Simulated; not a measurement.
**BaPtSb-type AcOsGe**

The computed numbers are results of PBEsol, scalar-relativistic (no spin polarisation) in a plane-wave PAW code at 600 eV, 8×8×8 k-mesh, Gaussian smearing of 0.05 eV; PAW files: the program's generated set soft_2.

```cif
data_structure
_symmetry_space_group_name_H-M 'P-6m2'
_symmetry_Int_Tables_number 187
_cell_length_a 4.2586
_cell_length_b 4.2586
_cell_length_c 4.4822
_cell_angle_alpha 90.000
_cell_angle_beta 90.000
_cell_angle_gamma 120.000
_cell_volume 70.40
loop_
_atom_site_label
_atom_site_type_symbol
_atom_site_symmetry_multiplicity
_atom_site_Wyckoff_symbol
_atom_site_fract_x
_atom_site_fract_y
_atom_site_fract_z
_atom_site_occupancy
Ac1 Ac 1 a 0.00000 0.00000 0.00000 1
Os1 Os 1 f 0.66667 0.33333 0.50000 1
Ge1 Ge 1 d 0.33333 0.66667 0.50000 1
```

The start was a prototype's sites filled with these elements, not a measured cell.

Q: Which orbitals carry the states at the Fermi level, and how many states are there?

A: Within 0.1 eV of it: Os 5d 47 %, Ac 6d 25 %, Ge 4p 16 % (shares among the projected shells). The Fermi level sits on a steep edge: the density of states is 2.1, 3.2 and 4.4 states/eV per cell at −0.1, 0 and +0.1 eV.

Density of states (tetrahedra, averaged over 0.5 eV; states/eV per cell of 3 atoms; energy in eV from the Fermi level; projections on Löwdin-orthogonalised atomic orbitals, summed over sites):

```
    E  total  Os 5d  Ac 6d  Ge 4p  Ac 5f  Ac 7s
-5.10    0.5    0.1    0.1    0.2    0.0    0.0
-4.60    2.3    0.4    0.4    0.9    0.1    0.1
-4.10    1.6    0.6    0.1    0.6    0.0    0.1
-3.60    2.0    0.9    0.3    0.6    0.0    0.1
-3.10    3.4    1.5    0.5    1.0    0.1    0.1
-2.60    2.3    1.1    0.3    0.7    0.1    0.1
-2.10    3.1    1.9    0.6    0.2    0.1    0.1
-1.60    5.6    4.3    0.6    0.2    0.2    0.1
-1.10    2.6    1.7    0.3    0.2    0.1    0.1
-0.60    1.3    0.7    0.3    0.2    0.1    0.0
-0.10    2.6    1.3    0.6    0.4    0.1    0.0
 0.40    3.0    1.0    0.9    0.6    0.2    0.0
 0.90    2.8    0.6    1.2    0.5    0.2    0.1
 1.40    2.4    0.4    1.4    0.2    0.3    0.0
 1.90    0.5    0.1    0.2    0.0    0.1    0.0
 2.40    0.1    0.0    0.0    0.0    0.0    0.0
 2.90    1.1    0.2    0.4    0.1    0.3    0.0
 3.40    1.8    0.3    0.7    0.1    0.5    0.1
 3.90    3.4    0.4    1.4    0.2    1.0    0.1
```

The calculation's cell holds 51 valence electrons, an odd number. Without magnetic order each band takes two, so one stays part-filled and the crystal must be a metal. (Only strong correlation, outside this picture, could make a Mott insulator of it.)

Scalar-relativistic only: spin–orbit splittings of the heavy atoms' levels are missing. Spin polarisation wasn't tried.

Time and hardware: a run of the PBEsol single point behind this (3 atoms in its input) took 38 s (wall time) on 4 threads of Arm Neoverse V1, with a peak memory of 0.84 GiB. Launch command: `dft run input.yaml --threads 4 --pin off --max-ram 4096MiB --backend cpu --events-out ev --progress --plain --runs-dir out`. The host was shared, and the program was a development build.
